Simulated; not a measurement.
**Fields on a plane of V3Si (A15, Cr3Si type)**

```xyz
8
Lattice="4.6776 0.0000 0.0000 0.0000 4.6776 0.0000 0.0000 0.0000 4.6776" Properties=species:S:1:pos:R:3 pbc="T T T"
V      1.1694     0.0000     2.3388
V      3.5082     0.0000     2.3388
V      0.0000     2.3388     1.1694
V      0.0000     2.3388     3.5082
V      2.3388     1.1694     0.0000
V      2.3388     3.5082     0.0000
Si     0.0000     0.0000     0.0000
Si     2.3388     2.3388     2.3388
```

The slice is a {210} plane (indices of the conventional cell) through the point (0.000, 0.500, 0.750) (fractional), spanned by u = [100] and v = [021] in vectors of this cell: u (4.68 Å) and v (10.46 Å, at 90° to u). It covers one period; positions are fractions (u, v).

Atoms on it: V at (0.25, 0.75); V at (0.75, 0.75); V at (0.00, 0.50); V at (0.00, 0.00); Si at (0.00, 0.25). Other atoms lie within 1 Å of the plane.

These are r2SCAN (plane waves to 500 eV, PAW, scalar-relativistic) values and carry that method's errors. k mesh 10×10×10. Inside the PAW spheres the values are not all-electron values, and peaks at nuclei hang on which shells count as valence. Relaxed V3Si ends ferromagnetic. V3Si was relaxed with its symmetry unable to fall. Other magnetic orders were not checked, so this need not be the ground state.

```
|xxxxxx++%%**----**%%++xxxx|
|xxxx..%%@@##----##@@%%..xx|
|++**%%@@@@%%####%%@@@@%%**|
|@@@@**++++##@@@@##++++**@@|
|##==xxxxxxxx****xxxxxxxx==|
|--xxxxxxxxxx....xxxxxxxxxx|
|..xxxxxxxxxxxxxxxxxxxxxxxx|
|--xxxxxxxxxx....xxxxxxxxxx|
|##==xxxxxxxx****xxxxxxxx==|
|@@@@**++++##@@@@##++++**@@|
|++**%%@@@@%%####%%@@@@%%**|
|xxxx..%%@@##----##@@%%..xx|
|xxxxxx++%%**----**%%++xxxx|
|xxxxxx--@@%%****%%@@--xxxx|
|xxxxxx++@@%%****%%@@++xxxx|
|xxxx..%%%%==xxxx==%%%%..xx|
|--++%%@@++xxxxxxxx++@@%%++|
|==**%%%%..xxxxxxxx..%%%%**|
|xxxx::##--xxxxxxxx--##::xx|
|xxxxxx==**  xxxx  **==xxxx|
|xxxxxx--##++....++##--xxxx|
|xxxxxx==**  xxxx  **==xxxx|
|xxxx::##--xxxxxxxx--##::xx|
|==**%%%%..xxxxxxxx..%%%%**|
|--++%%@@++xxxxxxxx++@@%%++|
|xxxx..%%%%==xxxx==%%%%..xx|
|xxxxxx++@@%%****%%@@++xxxx|
|xxxxxx--@@%%****%%@@--xxxx|
```
Scale: ten equal steps from 1.00 (start of ' ') to 9.86 (end of '@'), in the order ' .:-=+*#%@'. Values: electrostatic potential energy of an electron, from the cell's mean, in eV. The map has 13 points along u (two characters each, u = 0 at the left) and 28 along v (v = 0 in the bottom row). Points within 1 Å of a nucleus are blanked (x), as the pseudised field means little there. Values under 1 eV are set to 1. The zero, the cell's mean, hangs on the PAW cores.

```
|++::..                ..::|
|..                        |
|                          |
|                          |
|      ..            ..    |
|    ..++--..    ..--++..  |
|  ..==@@##::    ::##@@==..|
|    ..++--..    ..--++..  |
|      ..            ..    |
|                          |
|                          |
|..                        |
|++::..                ..::|
|@@**::                ::**|
|++::..                ..::|
|..                        |
|            ::::          |
|          ..----..        |
|            ....          |
|            ....          |
|                          |
|            ....          |
|            ....          |
|          ..----..        |
|            ::::          |
|..                        |
|++::..                ..::|
|@@**::                ::**|
```
Scale: ten equal steps from -0.002 (start of ' ') to 0.226 (end of '@'), in the order ' .:-=+*#%@'. Values: spin density, up minus down in e/Å³. The map has 13 points along u (two characters each, u = 0 at the left) and 28 along v (v = 0 in the bottom row).
